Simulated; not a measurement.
A run. Input:

Input:
```yaml
crystal:
  lattice:
    - [3.3070083405, 0.0, 0.0]
    - [-1.6535041702, 2.8639532334, 0.0]
    - [0.0, 0.0, 36.0]
  periodic: [true, true, false]
  atoms:
    - { symbol: O, position: [0.3333333333, 0.6666666667, 0.4356351493] }
    - { symbol: Zr, position: [0.6666666667, 0.3333333333, 0.4611627619] }
    - { symbol: C, position: [0.0, 0.0, 0.5] }
    - { symbol: Zr, position: [0.3333333333, 0.6666666667, 0.5388372381] }
    - { symbol: O, position: [0.6666666667, 0.3333333333, 0.5643648507] }
kpoints:
  mp_grid: { grid: [12, 12, 1] }
basis: { xc_grid: 2 }
hamiltonian:
  xc: pbe
  pseudopotentials: { kind: paw }
scf:
  occupations: { method: fixed }
output:
  optics: { e_range: [0.0, 10.0], de: 0.05, sigma: 0.1, bands: { spectra_wanted_up_to: 8 eV } }
```

Output (shortened):

```
output.optics: the spectra are integrated over the Brillouin zone by k·p interpolation around the k-points, where levels, occupations, output.optics.sigma and …
Pseudopotential: O, paw, valence charge 6
Pseudopotential: Zr, paw, valence charge 12
Pseudopotential: C, paw, valence charge 4
Functional definition: PBE
Crystal: 5 atoms, lattice volume = 340.960 Å³
Basis set: ecut = 420 eV, 6781 PW (Γ), exchange–correlation on 48×48×486 points (8 copies of the dense FFT grid, shifted against one another)
Bands: 25, of which v1, the nominal top of the filled ones, is band 20 counted from 1 (19 counted from 0)
Symmetry: 12 space group operations
Space group: P-3m1 (ITA 164), of the structure as read, at distance tolerance 7.0e-5 Å
k-points: 19 of 144
SCF iter   1: F=—  HF=-9759.649825 eV  |F-HF|=—  |Δ(HF+E_count)|=         —  Δρ=2.31e-3  dr2=2.70e-2  ethr=1.77e-3  ⟨swp⟩=7.4  Hψ=2674  notcnv=0  defer=53
preconditioner: auto → Resta (q_TF=auto, 1.909 Å⁻¹)
SCF iter   2: F=—  HF=-9759.647949 eV  |F-HF|=—  |Δ(HF+E_count)|=   1.88e-3  Δρ=1.55e-3  dr2=1.18e-2  ethr=6.74e-5  ⟨swp⟩=3.4  Hψ=1167  notcnv=0  defer=56
SCF iter   3: F=—  HF=-9759.646490 eV  |F-HF|=—  |Δ(HF+E_count)|=   1.46e-3  Δρ=6.82e-4  dr2=1.41e-3  ethr=2.95e-5  ⟨swp⟩=2.7  Hψ=750  notcnv=0  defer=56
SCF iter   4: F=—  HF=-9759.647109 eV  |F-HF|=—  |Δ(HF+E_count)|=   6.19e-4  Δρ=3.88e-4  dr2=4.78e-4  ethr=3.54e-6  ⟨swp⟩=3.8  Hψ=1126  notcnv=0  defer=56
SCF iter   5: F=—  HF=-9759.647228 eV  |F-HF|=—  |Δ(HF+E_count)|=   1.19e-4  Δρ=8.47e-5  dr2=2.11e-5  ethr=1.19e-6  ⟨swp⟩=2.7  Hψ=795  notcnv=0  defer=55
SCF iter   6: F=—  HF=-9759.647247 eV  |F-HF|=—  |Δ(HF+E_count)|=   1.89e-5  Δρ=4.39e-5  dr2=5.21e-6  ethr=5.28e-8  ⟨swp⟩=3.3  Hψ=1037  notcnv=0  defer=55
SCF iter   7: F=—  HF=-9759.647251 eV  |F-HF|=—  |Δ(HF+E_count)|=   4.12e-6  Δρ=1.79e-5  dr2=9.32e-7  ethr=1.30e-8  ⟨swp⟩=3.2  Hψ=846  notcnv=0  defer=54
SCF iter   8: F=—  HF=-9759.647301 eV  |F-HF|=—  |Δ(HF+E_count)|=   4.99e-5  Δρ=5.39e-6  dr2=7.83e-8  ethr=2.33e-9  ⟨swp⟩=3.2  Hψ=950  notcnv=0  defer=51
SCF iter  11: F=-9759.647301 eV  HF=-9759.647301 eV  |F-HF|=3.82e-11  |Δ(HF+E_count)|=  6.00e-11  Δρ=3.39e-8  dr2=8.05e-12  ethr=1.00e-12  ⟨swp⟩=16.8  Hψ=2954  notcnv=0
SCF 1 converged in 11 iterations: F = -9759.647301 eV  dr2 = 8.05e-12
NSCF: frozen V_eff on 19 k-points
Optics k sum: 0 of 19 k-points
Optics k sum: 1 of 19 k-points
Optics k sum: 2 of 19 k-points
Optics k sum: 3 of 19 k-points
Optics k sum: 4 of 19 k-points
Optics k sum: 5 of 19 k-points
Optics k sum: 6 of 19 k-points
Optics k sum: 7 of 19 k-points
Optics k sum: 8 of 19 k-points
Optics k sum: 9 of 19 k-points
Optics k sum: 10 of 19 k-points
Optics k sum: 11 of 19 k-points
Optics k sum: 12 of 19 k-points
Optics k sum: 13 of 19 k-points
Optics k sum: 14 of 19 k-points
Optics k sum: 15 of 19 k-points
Optics k sum: 16 of 19 k-points
Optics k sum: 17 of 19 k-points
Optics k sum: 18 of 19 k-points
Optics k sum: 19 of 19 k-points
Optics k sum: 0 of 19 k-points
Optics k sum: 1 of 19 k-points
Optics k sum: 2 of 19 k-points
Optics k sum: 3 of 19 k-points
Optics k sum: 4 of 19 k-points
Optics k sum: 5 of 19 k-points
Optics k sum: 6 of 19 k-points
Optics k sum: 7 of 19 k-points
Optics k sum: 8 of 19 k-points
Optics k sum: 9 of 19 k-points
Optics k sum: 10 of 19 k-points
Optics k sum: 11 of 19 k-points
Optics k sum: 12 of 19 k-points
Optics k sum: 13 of 19 k-points
Optics k sum: 14 of 19 k-points
Optics k sum: 15 of 19 k-points
Optics k sum: 16 of 19 k-points
Optics k sum: 17 of 19 k-points
Optics k sum: 18 of 19 k-points
Optics k sum: 19 of 19 k-points
NSCF: frozen V_eff on 1 k-points
NSCF: frozen V_eff on 1 k-points
NSCF: frozen V_eff on 1 k-points
output.optics: what the bands over the 41 summed would add to eps1, eps2 and the energy-loss function is held between a lower and an upper bound (13 Lanczos …
SCF converged after 11 iterations
Free energy (F): -9759.647301 eV
Harris-Foulkes:  -9759.647301 eV  (|F-HF|=3.82e-11)
Internal energy: -9759.647301 eV  (E = F + TS)
E sigma→0 (E₀):  -9759.647301 eV
Fermi energy:    -5.335831 eV
--- Per-component energies (eV) ---
  E_band       = -883.183060
  E_kinetic    = 1107.369507
  E_local      = -109016.003635  (includes V_loc(G=0)·N_el)
  E_nonlocal   = 275.480570
  E_hartree    = 53809.320158
  E_xc         = -522.139155
  E_vxc        = -633.763784  (∫ρ·V_xc dr)
  E_paw        = -6320.442344  (= ΣΔE_a)
  E_vpaw       = -234.910573  (= ΣTr[D̂ρ^β])
  E_aug_tail   = 0.004947  (compensation charges beyond the density's cutoff)
  E_ewald      = 50906.762652
  E_smearing   =  0.000000  (= −TS)
  E_closure    = 0.000000  (closes the sum)
  Σ components = -9759.647301   (vs F -9759.647301, Δ=0.00e0)
  [band-id]    e_kinetic+e_local+e_nonlocal+2·e_hartree+e_vxc+e_vpaw+e_augmentation_tail = -883.182653   (vs E_band -883.183060, Δ=4.07e-4)
--- Band table (eV; the first three rows and the last of 19) ---
  k-point 0: bands = ["-54.1384", "-54.0997", "-32.5027", "-32.1657", "-31.8945", "-31.8945", "-31.8652", "-31.8652", "-23.5046", "-23.4223", "-14.9595", "-10.5117", "-10.2515", "-10.2515", "-9.9326", "-9.9326", "-9.4709", "-6.5142", "-5.3358", "-5.3358", …
  k-point 1: bands = ["-54.1325", "-54.0951", "-32.4850", "-32.1776", "-31.9411", "-31.9272", "-31.9082", "-31.8735", "-23.4603", "-23.3898", "-14.9665", "-10.4830", "-10.2155", "-10.1841", "-9.9743", "-9.8836", "-9.3645", "-6.3911", "-5.8737", "-5.5930", …
  k-point 2: bands = ["-54.1165", "-54.0824", "-32.4351", "-32.2522", "-32.1048", "-32.0093", "-31.9440", "-31.8977", "-23.3526", "-23.3100", "-14.9529", "-10.4924", "-10.0969", "-10.0070", "-9.9179", "-9.7573", "-9.1383", "-6.8578", "-6.2306", "-6.0233", …
  k-point 18: bands = ["-54.0301", "-54.0301", "-32.6237", "-32.6237", "-32.4045", "-32.2874", "-32.0884", "-32.0884", "-23.0141", "-23.0141", "-14.3419", "-9.9351", "-9.8726", "-9.5580", "-9.5580", "-8.9752", "-8.9752", "-7.6016", "-7.5656", "-7.5656", …
```

Cost: about 100 core-seconds (a rough figure) on shared cores.

The layer was typed in or built on a layer type; whether it exists free-standing was not checked. Symmetry was held in the PBE relaxation; whether a distortion lowers the energy is not shown. No spin polarisation was allowed. Spin–orbit coupling is left out wherever it is not named.

Potentials: the later of the program's two PAW sets.

The program is a plane-wave DFT code.
